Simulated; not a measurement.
Data sheet: Cr3BIr (DFT)

Cr$_{3}$BIr:
```xyz
10
Lattice="2.7946 1.6134 4.4747 -2.7946 1.6134 4.4747 0.0000 -3.2269 4.4747" Properties=species:S:1:pos:R:3 pbc="T T T"
Cr    -1.3973     0.8067     2.2374
Cr     1.3973     0.8067     2.2374
Cr     0.0000    -1.6134     2.2374
Ir     0.0000     0.0000     0.0000
B      0.0000     0.0000    10.0681
Cr     1.3973    -0.8067     4.4747
Cr    -1.3973    -0.8067     4.4747
Cr     0.0000     1.6134     4.4747
Ir     0.0000     0.0000     6.7121
B      0.0000     0.0000     3.3560
```
The run is spin-polarised; directions of the spins, atom by atom: ↑ ↑ ↑ 0 0 ↓ ↓ ↓ 0 0.

Space group R-3m (No. 166); conventional cell a = b = 5.5891 Å, c = 6.7121 Å, α = β = 90.00°, γ = 120.00°.

Method: the unnamed program at the r²SCAN level (PAW). Structure relaxed to zero pressure with the same functional. Other levels are named where they apply.

### Cell and energy

- Volume per atom = 12.11 Å³
- Density = 9.85 g/cm³
- Formation energy from the elements (no fitted shifts) = 178 meV/atom

### Electronic structure

Electronic character: metallic (no gap)
Density of states at the Fermi level: 0.47 states/eV per atom (mean over ±0.08 eV)

### Magnetism

* **Magnetic order**: antiferromagnetic
* **Net moment**: 0.00 μB per atom

The start of the workflow was typed in or built on a structure type; neither database checked (COD, Materials Project) lists it, so the compound is hypothetical here. The cell lies within 0.15 Å of space group Pm-3m, the symmetry of the starting structure type; the spin order lowers it to R-3m. Symmetry was held in the r²SCAN relaxation, as lowered by the spin order; whether a distortion lowers the energy is not shown. Spin order of the final state: antiferromagnetic, chosen from 4 collinear starts compared on coarse meshes (ties went to the first, and starts can fall back to one state), not a proven ground state. The volume moved by -17 % from the start of the relaxation. Its formation energy is positive at this level, so it is unstable against decomposition into the elements. Other orbital occupations within this spin state were not tried. For itinerant 3d metals, meta-GGAs of the SCAN family and hybrids are commonly reported to give too large moments. Point labels and valley counts follow the cell and symmetry of the run, lower than the named group. The references are the lowest solids computed at this level, not always the standard phases. Spin–orbit coupling is left out wherever it is not named.

Potentials: the earlier of the program's two PAW sets. The files were generated under PBE; for other functionals the program regenerates the frozen cores, and for LDA and PBEsol the local potential too.
